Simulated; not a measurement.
Moment against volume in ScIn (P4/mmm)

The reference geometry is a structure from the Materials Project; nothing is relaxed.

Functional, mesh and filling: r²SCAN, 10×10×8 k mesh, Fermi–Dirac smearing of 0.05 eV. PAW means the program on its default frozen-core files; LAPW is all-electron LAPW. Site moments are integrated in spheres about the atoms, whose radii differ between the methods.

Input of the first run:

```yaml
crystal:
  lattice:
    - [3.19494358, 0.0, 0.0]
    - [0.0, 3.19494358, 0.0]
    - [0.0, 0.0, 4.37973534]
  atoms:
    - { symbol: Sc, position: [0.0, 0.0, 0.0], spin: 1.0 }
    - { symbol: In, position: [0.5, 0.5, 0.5] }
magnetization:
  spin_polarized: true
kpoints:
  mp_grid: { grid: [10, 10, 8] }
scf:
  occupations: { method: fermi_dirac, width: 0.05 }
  lower_state_search: "off"
hamiltonian:
  xc: r2scan
  pseudopotentials: { kind: paw }
output:
  forces: true
  stress: true
  eigenvalues: true
  populations: true
  write_density: true
  write_potential: true
  elf: true
  volumetric_format: npy
```

Command: `dft run input.yaml --threads 1 --pin off --max-ram 3072MiB --backend cpu --events-out ev --progress --plain --runs-dir out`

The input for «volume scaled by 0.85» by LAPW differs from it in these lines, output keys apart:

```diff
-    - [3.19494358, 0.0, 0.0]
-    - [0.0, 3.19494358, 0.0]
-    - [0.0, 0.0, 4.37973534]
+    - [3.0264685729, 0.0, 0.0]
+    - [0.0, 3.0264685729, 0.0]
+    - [0.0, 0.0, 4.1487841749]
-  pseudopotentials: { kind: paw }
+  pseudopotentials: { kind: all_electron, lapw: { basis_error: 0.001 } }
```

The cell shown is scaled evenly to other volumes, and every spin-polarised run starts from the same moments.

Q: Over V/V₀ from 0.72 to 1.18, do the moments collapse, and if so where?

A: The moments survive down to the smallest volume, V/V₀ = 0.72 at 47 GPa, where the largest is 0.34 μB.
| V/V₀ | Å³/atom | M PAW (μB/cell) | M LAPW (μB/cell) | largest site moment, PAW (μB) | P PAW (GPa) | P LAPW (GPa) | F − F(unpolarised), PAW (meV/atom) |
| --- | --- | --- | --- | --- | --- | --- | --- |
| 0.72 | 16.09 | 0.47 | 0.47 | 0.34 | 46.7 | 46.7 | -21 |
| 0.8 | 17.88 | 0.47 | – | 0.34 | 25.2 | – | -23 |
| 0.85 | 19.00 | 0.47 | 0.47 | 0.35 | 16.0 | 16.1 | -24 |
| 0.9 | 20.12 | 0.47 | 0.47 | 0.36 | 9.1 | 9.1 | -25 |
| 0.95 | 21.24 | 0.48 | – | 0.37 | 3.8 | – | -25 |
| 1 | 22.35 | 0.48 | 0.48 | 0.37 | -0.3 | -0.3 | -26 |
| 1.05 | 23.47 | 0.48 | 0.49 | 0.38 | -3.4 | -3.4 | -27 |
| 1.1 | 24.59 | 0.49 | 0.49 | 0.39 | -5.8 | -5.8 | -27 |
| 1.18 | 26.38 | 0.50 | – | 0.41 | -8.5 | – | -29 |

Q: Fit a third-order Birch–Murnaghan equation to the PAW pressures of the magnetic runs between 0.85 and 1.11 V₀. What are the zero-pressure volume and bulk modulus, and what do the unpolarised runs give?

A: V = 22.26 Å³/atom (0.996 V₀), B = 72 GPa, B′ = 4.3, with a worst miss of 0.01 GPa. The unpolarised pressures, 15.9, 9.0, 3.7, -0.4, -3.5, -5.9 GPa at V/V₀ = 0.85, 0.9, 0.95, 1, 1.05, 1.1, give 22.24 Å³/atom and 73 GPa, so the moments change the volume by +0.1 %. Cell shape and inner coordinates are held, so these aren't the relaxed crystal's values unless symmetry fixes them.

The PAW files were made with PBE; the program remakes their cores once for the run's functional and then keeps them frozen.  The runs typed with the search for lower states off end where their start leads. r²SCAN is known to give itinerant transition metals moments and polarisation energies that are too large. None of this fixes the real material's magnetic order: only patterns that fit the cell were computed, at zero temperature, with a functional that can overstate moments.

Time and hardware: 24 timed runs behind this (inputs of 2 atoms) needed 7.2 to 79 s of wall time each (median 31 s), on one thread of Arm Neoverse V2. The hosts were shared, and the program was a development build.
